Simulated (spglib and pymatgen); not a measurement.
```cif
data_O3RuSr
_chemical_formula_sum 'Sr1 Ru1 O3'
_space_group_name_H-M_alt 'Pm-3m'
_space_group_IT_number 221
_space_group_name_Hall '-P 4 2 3'
_cell_length_a 3.98727
_cell_length_b 3.98727
_cell_length_c 3.98727
_cell_angle_alpha 90.000
_cell_angle_beta 90.000
_cell_angle_gamma 90.000
loop_
_atom_site_label
_atom_site_type_symbol
_atom_site_symmetry_multiplicity
_atom_site_Wyckoff_symbol
_atom_site_fract_x
_atom_site_fract_y
_atom_site_fract_z
_atom_site_occupancy
Sr1 Sr 1 b 0.50000 0.50000 0.50000 1
Ru1 Ru 1 a 0.00000 0.00000 0.00000 1
O1 O 3 d 0.00000 0.00000 0.50000 1
```

**Question.** How many optical modes are there at Γ, of which symmetry, and which show in IR and Raman spectra?

**Answer.** Point group m-3m, 5 atoms in the primitive cell, 15 modes. Γ = 4T1u + T2u. Acoustic: T1u. IR active: 3T1u. Raman active: none. Silent: T2u. (Labels as in phonopy's character tables, standard setting.)

The structure is the DFT-relaxed one (GGA, GGA+U or r2SCAN) of Materials Project entry mp-4346. Worked out with spglib and pymatgen to 0.01 Å.
